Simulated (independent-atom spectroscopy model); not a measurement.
**Li₃Co₂SnO₆: X-ray fluorescence**

Material: Li₃Co₂SnO₆, density 4.977 g/cm³ (from a DFT-relaxed cell). Calculated with the Sherman equation for a thick sample under monochromatic light: primary fluorescence only, ideal detector. Only a fixed set of main lines is modelled (Kα, Kβ; from Sc Lℓ, Lη, Lα, Lβ1-4,6,15, Lγ1-3; from Gd Mα and Mβ, which are rough), and Siegbahn partners within 80 eV are merged at their weighted mean. Lines under 1 keV or 0.3 % are left out.

Conditions: 30 keV photons, incidence 30°, take-off 60° from the surface.

| energy (keV) | assignment | relative intensity | depth (μm) |
| --- | --- | --- | --- |
| 3.443 | Sn Lα1,2 | 0.95 | 4.9 |
| 3.663 | Sn Lβ1 | 0.57 | 5.7 |
| 6.925 | Co Kα1,2 | 3.6 | 9.8 |
| 7.649 | Co Kβ1,3 | 0.60 | 12 |
| 25.044 | Sn Kα2 | 53.2 | 45 |
| 25.271 | Sn Kα1 | 100.0 | 46 |
| 28.471 | Sn Kβ1,3 | 30.1 | 49 |
| 29.112 | Sn Kβ2 | 5.7 | 49 |

The depth is the 1/e sampling depth of each line in this geometry.

No peak is listed for Li, O: its lines are not excited, lie outside the range or fall under the cut.
